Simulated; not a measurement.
Mo2N3:
```yaml
crystal:
  lattice:
    - [2.88184, 0.00000, 0.00000]
    - [-1.44092, 2.49574, 0.00000]
    - [0.00000, 0.00000, 37.00000]
  atoms:
    - { symbol: N, position: [0.33333, 0.66667, 0.43102] }
    - { symbol: Mo, position: [0.00000, 0.00000, 0.46092] }
    - { symbol: N, position: [0.33333, 0.66667, 0.50000] }
    - { symbol: Mo, position: [0.00000, 0.00000, 0.53908] }
    - { symbol: N, position: [0.33333, 0.66667, 0.56898] }
```
Free-standing layer in the xy plane with vacuum along z and no interaction between images.

Relaxed with r²SCAN+D4.

All from the unnamed program at the r²SCAN+D4 level (PAW), unless another level is named. Give the electronic character.

metallic.

What about the gap with spin–orbit coupling?

none.

Predict the work function.

7.17 eV.

Space group P-6m2 (prismatic M2X3-type). The layer was typed in or built on a layer type; whether it exists free-standing was not checked. The cell was relaxed with r²SCAN+D4 under the symmetry of its start; its stability against distortions is not shown here. The workflow began spin-polarised and lost its moments. Spin–orbit coupling is left out wherever it is not named.

Potentials: the later of the program's two PAW sets.
